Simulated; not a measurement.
SnC:
```cif
data_C2Sn2
_chemical_formula_sum 'Sn2 C2'
_space_group_name_H-M_alt 'P 1'
_space_group_IT_number 1
_cell_length_a 3.55331
_cell_length_b 3.55331
_cell_length_c 5.81787
_cell_angle_alpha 90.000
_cell_angle_beta 90.000
_cell_angle_gamma 120.000
loop_
_space_group_symop_operation_xyz
  'x, y, z'
loop_
_atom_site_label
_atom_site_type_symbol
_atom_site_fract_x
_atom_site_fract_y
_atom_site_fract_z
_atom_site_occupancy
Sn1 Sn 0.33333 0.66667 0.00025 1
C1 C 0.66667 0.33333 0.12475 1
Sn2 Sn 0.66667 0.33333 0.50025 1
C2 C 0.33333 0.66667 0.62475 1
```

Relaxed with PBEsol.

Q: Give the optical modes at the zone centre with their infrared activity from DFPT, plane-wave PAW PBEsol.

A: Transverse frequencies, without the LO–TO term; a row sums one degenerate level.

| ω (cm⁻¹) | degeneracy | IR ((D/Å)²/amu) | activity | symmetry |
|---|---|---|---|---|
| 97 | 2 | 0.00 | IR-inactive | E2 |
| 242 | 1 | 0.00 | IR-inactive | B1 |
| 546 | 1 | 38.54 | IR | A1 |
| 555 | 2 | 0.00 | IR-inactive | E2 |
| 563 | 2 | 65.50 | IR | E1 |
| 637 | 1 | 0.00 | IR-inactive | B1 |

Space group P6_3mc (wurtzite). The start of the workflow was typed in or built on a structure type; neither database checked (COD, Materials Project) lists it. Its standing as an ambient phase is unchecked. Symmetry was held in the PBEsol relaxation; of distortions, only those at the zone centre were tested. Its formation energy is positive at this level, so the cell may be metastable or incomplete. Scalar-relativistic: spin–orbit coupling is off unless named, which matters more the heavier the elements.

Potentials: the earlier of the program's two PAW sets. The files were generated under PBE; for other functionals the program regenerates the frozen cores, and for LDA and PBEsol the local potential too.
